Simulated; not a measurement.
A distorted cell of TiCdO3 (space group R-3):

```
CELL_PARAMETERS angstrom
      2.59070     1.49574     4.86991
     -2.59070     1.49574     4.86991
      0.00000    -2.99149     4.86991
ATOMIC_POSITIONS crystal
  Ti 0.84778 0.85035 0.85317
  Ti 0.15222 0.14965 0.14683
  Cd 0.63692 0.63643 0.63685
  Cd 0.36308 0.36357 0.36315
  O  0.80193 0.43941 0.03471
  O  0.19807 0.56059 0.96529
  O  0.03802 0.79235 0.44047
  O  0.96198 0.20765 0.55953
  O  0.43472 0.03677 0.81152
  O  0.56528 0.96323 0.18848
```

Level of theory: LDA (plane waves to 420 eV, PAW, scalar-relativistic). k mesh 8×8×8 (Γ-centred), Fermi-Dirac smearing 0.05 eV. Compression counts positive. TiCdO3 is run without spin polarisation. TiCdO3 was relaxed with its symmetry unable to fall.

Problem. Predict the force on every atom, in eV/Å.

Solution. 
| atom | Fx | Fy | Fz |
|---|---|---|---|
| Ti1 | 0.513 | 0.800 | -0.062 |
| Ti2 | -0.513 | -0.800 | 0.062 |
| Cd3 | -0.201 | 0.059 | 0.012 |
| Cd4 | 0.201 | -0.059 | -0.012 |
| O5 | 0.057 | -0.158 | 0.053 |
| O6 | -0.057 | 0.158 | -0.053 |
| O7 | -0.603 | 0.364 | 0.558 |
| O8 | 0.603 | -0.364 | -0.558 |
| O9 | 0.261 | 0.781 | -0.731 |
| O10 | -0.261 | -0.781 | 0.731 |

Problem. What is the stress tensor (GPa)?

Solution. 
```
   1.07     1.64    -0.21
   1.64     0.00    -2.71
  -0.21    -2.71     0.45
```
The pressure, a third of the trace, is 0.51 GPa.

(For displaced atoms, the force is minus the slope of the energy, and its curvature is a force constant, which sets phonon frequencies.)
